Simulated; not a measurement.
B6P in space group R-3m (No. 166; B on 18h, B on 18h, P on 6c) at seven volumes, r²SCAN (plane waves, PAW), shape and atoms relaxed at each. One row is withheld.

```tsv
V (Å³/atom)	P (GPa)	gap on the k-mesh (eV)
7.937	23.07	2.71
8.198	14.29	2.72
8.460	?	?
8.722	-0.01	2.67
8.983	-5.78	2.63
9.245	-10.80	2.59
9.507	-15.16	2.55
```

**Question.** Fit the shown pressures and predict the withheld one.

**Answer.** P = (3/2)B₀(x^(7/2) − x^(5/2))[1 + (3/4)(B′ − 4)(x − 1)] with x = (V₀/V)^(2/3). Least squares on the six rows gives V₀ = 8.721 Å³/atom, B₀ = 206 GPa, B′ = 3.67. At V = 8.460, x = 1.0205 and P = 6.62 GPa. The run itself gave 6.64 GPa.

**Question.** Do the same for the gap.

**Answer.** A parabola in y = ln(V/V₀) gives E_g = 2.67 + (-1.0)y + (-5)y² eV; at y = -0.0304 that is 2.69 eV. The run gave 2.72 eV.

The first step of the workflow began from a Materials Project structure, measured or hypothetical; the Crystallography Open Database copy checked does not list it. Whether it is the stable phase at ambient conditions was not checked. The cell was relaxed with r²SCAN under the symmetry of its start; its stability against distortions is not shown here.

Potentials: the later of the program's two PAW sets.
